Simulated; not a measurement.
NaBr (rock salt), relaxed and computed with several functionals (plane waves, PAW). Much of their spread follows the volume that each gives.

```csv
functional,V (Å³/atom),"highest Γ mode, no LO–TO term (cm⁻¹)"
PBEsol,26.02,136
r²SCAN,26.30,139
LDA,24.20,153
PBE,27.48,?
```

Q: Fit a straight line to ln ω against ln V and predict the withheld value.

A: Least squares on the 3 shown rows: ln ω = -1.32 × ln V + (9.234), with a scatter of 1 %. For PBE this gives 129. The run itself gave 122, outside the scatter. PBE's volume lies beyond the fitted range, and three rows from different functionals fix the slope only poorly, so the small scatter is no measure of the prediction's uncertainty.

All cells were relaxed under the symmetry of their starts (and spin orders); stability against distortions was not tested throughout. Scalar-relativistic: spin–orbit coupling is off unless named, which matters more the heavier the elements.

Potentials: the later of the program's two PAW sets.

The program is a plane-wave DFT code.
